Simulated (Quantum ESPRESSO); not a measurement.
# Ge3Si4N: input and log of a self-consistent run

Computed values, not a measurement. The program is pw.x of Quantum ESPRESSO 7.5 (plane-wave density functional theory). The cell is made up: 8 atoms on a zincblende/diamond lattice, with randomly drawn elements, strain and displacements, not relaxed. PseudoDojo standard norm-conserving files (v0.5 for PBE, v0.4.1 for LDA and PBEsol) set the functional; there is no spin polarisation, spin-orbit coupling or dispersion term, and the masses in the input are unused placeholders. A spin-polarised start on this cell or one of its family kept no moment.

Input:

```
&control calculation='scf', pseudo_dir='./dojo.nc.sr.pbe.v0_5.standard.upf', outdir='./o', disk_io='medium', tprnfor=.true., tstress=.true. /
&system ibrav=0, nat=8, ntyp=3, nbnd=42, ecutwfc=84.00895049, nosym=.true., tot_charge=0,
 occupations='smearing', smearing='fd', degauss=0.0073498644
/
&electrons conv_thr=7.350e-09, electron_maxstep=60, /
ATOMIC_SPECIES
Ge 1.0 Ge.upf
N 1.0 N.upf
Si 1.0 Si.upf
CELL_PARAMETERS angstrom
5.5669 0.0496 0.0574
0.0496 5.45 0.0049
0.0574 0.0049 5.4941
ATOMIC_POSITIONS angstrom
Ge -0.0815 -0.1039 0.0293
Si -0.0355 2.922 2.7623
Si 2.6045 0.0157 2.7754
Si 2.9011 2.8711 0.0451
Ge 1.3263 1.4787 1.4254
N 1.4172 3.9991 4.0916
Ge 4.2449 1.3483 4.1611
Si 4.2552 4.0667 1.4207
K_POINTS automatic
6 6 6 1 1 1
```

The log is shortened where brackets say so; the opening notice, blank lines, dates and the lines on written files are dropped, and the path of the files is cut. It prints rydbergs, bohrs and kilobars, and counts compression as positive stress.

```
     Program PWSCF v.7.5
     Parallel version (MPI & OpenMP), running on       1 processor cores
     Number of MPI processes:                 1
     Threads/MPI process:                     1
     [start-up lines left out]
     bravais-lattice index     =            0
     lattice parameter (alat)  =      10.5209  a.u.
     unit-cell volume          =    1124.6588 (a.u.)^3
     number of atoms/cell      =            8
     number of atomic types    =            3
     number of electrons       =        63.00
     number of Kohn-Sham states=           42
     kinetic-energy cutoff     =      84.0090  Ry
     charge density cutoff     =     336.0358  Ry
     scf convergence threshold =      7.3E-09
     mixing beta               =       0.7000
     number of iterations used =            8  plain     mixing
     Exchange-correlation= PBE
                           (   1   4   3   4   0   0   0)
     [axes and pseudopotential details left out]
   Cartesian axes
     site n.     atom                  positions (alat units)
         1        Ge     tau(   1) = (  -0.0146387  -0.0186622   0.0052628  )
         2        Si     tau(   2) = (  -0.0063764   0.5248394   0.4961547  )
         3        Si     tau(   3) = (   0.4678112   0.0028200   0.4985077  )
         4        Si     tau(   4) = (   0.5210855   0.5156970   0.0081007  )
         5        Ge     tau(   5) = (   0.2382254   0.2655989   0.2560254  )
         6        N      tau(   6) = (   0.2545525   0.7183044   0.7349189  )
         7        Ge     tau(   7) = (   0.7624541   0.2421769   0.7474023  )
         8        Si     tau(   8) = (   0.7643042   0.7304465   0.2551812  )
     number of k points=   108  Fermi-Dirac smearing, width (Ry)=  0.0073
     Number of k-points >= 100: set verbosity='high' to print them.
     Dense  grid:   117031 G-vectors     FFT dimensions: (  64,  64,  64)
     Estimated max dynamical RAM per process >     155.39 MB
     Initial potential from superposition of free atoms
     starting charge      62.9951, renormalised to      63.0000
     Starting wfcs are   47 randomized atomic wfcs
     total cpu time spent up to now is       43.7 secs
     per-process dynamical memory:    93.0 Mb
     Self-consistent Calculation
     iteration #  1     ecut=    84.01 Ry     beta= 0.70
     Davidson diagonalization with overlap
     ethr =  1.00E-02,  avg # of iterations =  3.2
     Threshold (ethr) on eigenvalues was too large:
     Diagonalizing with lowered threshold
     Davidson diagonalization with overlap
     ethr =  8.89E-04,  avg # of iterations =  2.0
     total cpu time spent up to now is      302.3 secs
     total energy              =    -590.01447044 Ry
     estimated scf accuracy    <       0.56077928 Ry
     iteration #  2     ecut=    84.01 Ry     beta= 0.70
     Davidson diagonalization with overlap
     ethr =  8.90E-04,  avg # of iterations =  5.7
     total cpu time spent up to now is      453.4 secs
     total energy              =    -589.78754857 Ry
     estimated scf accuracy    <       3.36099320 Ry
     iteration #  3     ecut=    84.01 Ry     beta= 0.70
     Davidson diagonalization with overlap
     ethr =  8.90E-04,  avg # of iterations =  3.5
     total cpu time spent up to now is      588.4 secs
     total energy              =    -590.26810822 Ry
     estimated scf accuracy    <       0.05112543 Ry
     iteration #  4     ecut=    84.01 Ry     beta= 0.70
     Davidson diagonalization with overlap
     ethr =  8.12E-05,  avg # of iterations =  5.1
     total cpu time spent up to now is      718.9 secs
     total energy              =    -590.27735988 Ry
     estimated scf accuracy    <       0.00739202 Ry
     iteration #  5     ecut=    84.01 Ry     beta= 0.70
     Davidson diagonalization with overlap
     ethr =  1.17E-05,  avg # of iterations =  6.8
     total cpu time spent up to now is      845.9 secs
     total energy              =    -590.27857689 Ry
     estimated scf accuracy    <       0.00169352 Ry
     iteration #  6     ecut=    84.01 Ry     beta= 0.70
     Davidson diagonalization with overlap
     ethr =  2.69E-06,  avg # of iterations =  3.9
     total cpu time spent up to now is      968.2 secs
     total energy              =    -590.27896062 Ry
     estimated scf accuracy    <       0.00012623 Ry
     iteration #  7     ecut=    84.01 Ry     beta= 0.70
     Davidson diagonalization with overlap
     ethr =  2.00E-07,  avg # of iterations =  2.1
     total cpu time spent up to now is     1078.0 secs
     total energy              =    -590.27898503 Ry
     estimated scf accuracy    <       0.00000547 Ry
     iteration #  8     ecut=    84.01 Ry     beta= 0.70
     Davidson diagonalization with overlap
     ethr =  8.69E-09,  avg # of iterations =  3.8
     total cpu time spent up to now is     1187.0 secs
     total energy              =    -590.27898691 Ry
     estimated scf accuracy    <       0.00000092 Ry
     iteration #  9     ecut=    84.01 Ry     beta= 0.70
     Davidson diagonalization with overlap
     ethr =  1.47E-09,  avg # of iterations =  2.0
     total cpu time spent up to now is     1288.4 secs
     total energy              =    -590.27898712 Ry
     estimated scf accuracy    <       0.00000010 Ry
     iteration # 10     ecut=    84.01 Ry     beta= 0.70
     Davidson diagonalization with overlap
     ethr =  1.62E-10,  avg # of iterations =  2.2
     total cpu time spent up to now is     1405.9 secs
     total energy              =    -590.27898715 Ry
     estimated scf accuracy    <       0.00000001 Ry
     iteration # 11     ecut=    84.01 Ry     beta= 0.70
     Davidson diagonalization with overlap
     ethr =  2.10E-11,  avg # of iterations =  2.6
     total cpu time spent up to now is     1541.3 secs
     End of self-consistent calculation
     Number of k-points >= 100: set verbosity='high' to print the bands.
     the Fermi energy is     6.9859 ev
!    total energy              =    -590.27898715 Ry
     estimated scf accuracy    <          2.8E-09 Ry
     smearing contrib. (-TS)   =      -0.00348060 Ry
     internal energy E=F+TS    =    -590.27550655 Ry
     The total energy is F=E-TS. E is the sum of the following terms:
     one-electron contribution =    -348.35467144 Ry
     hartree contribution      =     209.76975500 Ry
     xc contribution           =    -148.85085314 Ry
     ewald contribution        =    -302.83973698 Ry
     convergence has been achieved in  11 iterations
     Forces acting on atoms (cartesian axes, Ry/au):
     atom    1 type  1   force =     0.08528446    0.00974815   -0.04302810
     atom    2 type  3   force =     0.08749490   -0.03466126    0.09540922
     atom    3 type  3   force =     0.01710543   -0.05553853    0.04492883
     atom    4 type  3   force =    -0.07291905   -0.03050740   -0.04442777
     atom    5 type  1   force =     0.01032141    0.00993838   -0.02838446
     atom    6 type  2   force =     0.00108939    0.02771668   -0.01493811
     atom    7 type  1   force =    -0.04078972    0.02397852   -0.03202901
     atom    8 type  3   force =    -0.08758683    0.04932547    0.02246939
     Total force =     0.238064     Total SCF correction =     0.000247
     Computing stress (Cartesian axis) and pressure
          total   stress  (Ry/bohr**3)                   (kbar)     P=      -40.19
  -0.00033809  -0.00016146   0.00008483          -49.74      -23.75       12.48
  -0.00016146  -0.00027586  -0.00015120          -23.75      -40.58      -22.24
   0.00008483  -0.00015120  -0.00020566           12.48      -22.24      -30.25
     init_run     :     41.00s CPU     43.61s WALL (       1 calls)
     electrons    :   1436.73s CPU   1497.64s WALL (       1 calls)
     forces       :     17.15s CPU     17.34s WALL (       1 calls)
     stress       :     60.88s CPU     61.16s WALL (       1 calls)
     [timing details left out]
     PWSCF        :  25m56.55s CPU  27m 3.89s WALL
     JOB DONE.
```

In other units: free energy -8031.155 eV for the cell, pressure -4.02 GPa, largest force component 2.453 eV/Å. A rerun of a related cell, with the same atoms placed differently, at 1437 eV and a 8 x 8 x 8 mesh moved values by no more than 0.007 eV in energy, 0.03 GPa in stress and 0.015 eV/Å in force.